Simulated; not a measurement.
What settings do to one calculation: I started on an O site next to a Sn vacancy in rutile SnO2, 11 atoms, charge −2

unnamed code (PAW, plane waves), atoms fixed. The base input:

```yaml
crystal:
  lattice:
    - [4.769046, 0.000000, 0.000000]
    - [0.000000, 4.769046, 0.000000]
    - [0.000000, 0.000000, 6.424202]
  atoms:
    - { symbol: Sn, position: [0.996879, 0.008324, 0.992905] }
    - { symbol: Sn, position: [0.479602, 0.525968, 0.243202], spin: 0.375 }
    - { symbol: Sn, position: [0.497696, 0.514421, 0.771697], spin: 0.375 }
    - { symbol: O, position: [0.321342, 0.303181, 0.988470] }
    - { symbol: O, position: [0.699506, 0.671542, 0.013843] }
    - { symbol: O, position: [0.696845, 0.696900, 0.505661], spin: 0.375 }
    - { symbol: O, position: [0.186314, 0.770541, 0.265981], spin: 0.375 }
    - { symbol: O, position: [0.218722, 0.798773, 0.772259], spin: 0.375 }
    - { symbol: O, position: [0.809389, 0.196515, 0.248169], spin: 0.375 }
    - { symbol: O, position: [0.795362, 0.202003, 0.760011], spin: 0.375 }
    - { symbol: I, position: [0.319145, 0.282038, 0.499887], spin: 0.375 }
kpoints:
  mp_grid: { grid: [2, 2, 2], shift: [0.5, 0.5, 0.5] }
hamiltonian:
  xc: pbesol
total_charge: -2
magnetization:
  spin_polarized: true
scf:
  occupations: { method: fermi_dirac, width: 0.01 }
output:
  forces: true
  eigenvalues: true
  populations: true
  charged_corrections: { epsilon: 12 }
```

Command:

```sh
dft run in.yaml --threads 8 --pin off --max-ram 13300MiB --runs-dir r --events-out ev --progress --plain
```

It converged in 16 iterations and 1.6 s of wall time on a shared host; largest force component 14.46 eV/Å. The cutoff was the default, 420 eV. The base isn't a converged reference: it has few k points, and its atoms are unrelaxed, some of them close together. Each run below changes the keys shown and caps the iterations.

```tsv
run	changed	ending	iterations	free energy less the base (meV per atom)	rms change of forces (eV/Å)	change of pressure (GPa)	wall time (s, shared host)
1	mixing beta 0.01, dispersion d3bjatm, max_iter 60	converged	40	other zero	0.005	–	2.9 CPU
2	accuracy low (cutoff and grids as in the base), max_iter 50	converged	16	0.0	0.000	–	1.7 CPU
3	initial_magnetization 1, max_iter 60	converged	20	0.0	0.000	–	1.8 CPU
4	dr2_threshold 0.0001, width 1.0 eV, max_iter 50	converged	19	-320.7	0.491	–	2.4 CPU
5	width 0.2 eV, mixing beta 0.01, dispersion rvv10, max_iter 70	refused	–	–	–	–	–
6	mixing algorithm linear, initial_magnetization 2, max_iter 100, k points a 2×2×2 mesh centred on Γ	refused	–	–	–	–	–
7	xc pbe0, mixing beta 1.0, max_iter 100, k points a 2×2×2 mesh centred on Γ	converged	69	other zero	0.538	–	34 CPU
8	max_iter 70, total_charge -3	converged	15	other zero	0.918	–	1.8 CPU
9	dispersion rvv10, max_iter 100	refused	–	–	–	–	–
10	xc_grid 2 (2 is the default), max_iter 100	converged	16	0.0	0.000	–	1.4 CPU
```

«Other zero»: another functional, charge or dispersion term moves the zero of energy, so the difference says nothing of accuracy.

Runs with exact exchange count the iterations of all their loops.

Which changes leave the result alone, and which of the same physical model moves the forces most?

The forces move by under 0.002 eV/Å in runs 2, 3, 10. Run 4 (dr2_threshold 0.0001, width 1.0 eV, max_iter 50) moves them most among the runs with the same functional, charge and dispersion term, by 0.491 eV/Å.

Why did some runs give no result?

- run 5: inconsistent input (hamiltonian.dispersion, hamiltonian.xc): `dispersion: rvv10` has no transferable b for PBE exchange — Sabatini et al. (2013) fitted b=6.3 to rPW86, and the PBE refits of Peng & Perdew (2017) are task-dependent (b=6.6 S22 / b=10.0 layered). …
- run 6: YAML parse error: error: line 29 column 24: unknown variant `linear`, expected one of auto, anderson, broyden, msr1
- run 9: inconsistent input (hamiltonian.dispersion, hamiltonian.xc): `dispersion: rvv10` has no transferable b for PBE exchange — Sabatini et al. (2013) fitted b=6.3 to rPW86, and the PBE refits of Peng & Perdew (2017) are task-dependent (b=6.6 S22 / b=10.0 layered). …

Hardware used for the timed runs behind this: 8 threads of Intel Xeon 6975P-C. The machines were shared with other jobs. The program was a development build.
